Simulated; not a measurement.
Two states of MnSb

```
Mn Sb
1.0
     2.82021    2.82021    0.00000
    -2.82021    2.82021    0.00000
     0.00000    0.00000    5.64043
Mn Sb
2 2
Direct
  0.00000 0.00000 0.00000
  0.50000 0.50000 0.50000
  0.00000 0.00000 0.50000
  0.50000 0.50000 0.00000
```

The numbers come from plane-wave PAW DFT: r2SCAN, 500 eV, 6×6×4 Γ-centred k points, fermi-dirac occupations (width 0.1 eV). Nothing was relaxed.

State A: Mn1 up, Mn2 up (collinear spin). State B: Mn1 up, Mn2 down (collinear spin).

Q: Which state is lower, and how do they differ?

A: State A is lower by 37.8 meV an atom at zero smearing; in free energy at this smearing B lies +35.1 meV an atom from A.

```csv
state,free energy (meV/atom),largest moment in a small sphere (μB),net moment (μB/cell),gap on mesh (eV),pressure (GPa),largest force (eV/Å)
A,0.0,4.14,8.04,metal,-0.3,0.00
B,35.1,4.08,0.00,metal,-0.2,0.00
```

Origin: a known structure type with other elements, at an estimated volume, so it need not be a known compound.

Of two timed runs behind this (inputs of 4 atoms), the shorter needed 1.8 min of wall time and the longer 1.9 min, on one thread (processor not recorded). The program was a development build.
